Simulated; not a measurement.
Nb3Sn:
```
Nb3Sn
1.0
    0.00000     3.31647     3.31647
    3.31647     0.00000     3.31647
    3.31647     3.31647     0.00000
Sn Nb
1 3
Cartesian
  0.00000   0.00000   0.00000
  3.31647   3.31647   3.31647
  1.65824   1.65824   1.65824
  4.97471   4.97471   4.97471
```

Relaxed with PBEsol. Special points in fractions of this cell's reciprocal vectors: Γ (0.000, 0.000, 0.000); X (0.500, 0.000, 0.500); U (0.625, 0.250, 0.625); K (0.375, 0.375, 0.750); L (0.500, 0.500, 0.500); W (0.500, 0.250, 0.750).

List the band energies nearest the Fermi level at these points for the unnamed program at the PBEsol level (PAW).

In eV from the Fermi level; about four levels below and three above (degenerate sets whole), none deeper than 8.9 eV; points with the same levels are listed once.

```csv
k,below,above
Γ,-3.19 -3.19 -0.84 -0.84 -0.84,1.59 2.31 2.31 2.31
X,-1.97 -1.97 -1.64 -1.43 -1.43,0.20 0.70 0.70
U,-1.83 -1.35 -1.07 -0.74,0.19 0.22 0.92
L,-1.69 -1.69 -0.73 -0.73,0.20 0.26 0.26
W,-1.50 -1.50 -1.26 -0.35 -0.35,0.33 1.15 1.74
```

Space group Fm-3m. A made-up cell: these elements were put on the sites of a structure type; neither database checked (COD, Materials Project) lists it. It is not the phase usual at ambient conditions (space group No. 223). Symmetry was held in the PBEsol relaxation. At this level the phase is mechanically unstable. The run is not spin-polarised. Spin–orbit coupling is left out wherever it is not named.

Potentials: the earlier of the program's two PAW sets. The files were generated under PBE; for other functionals the program regenerates the frozen cores, and for LDA and PBEsol the local potential too.
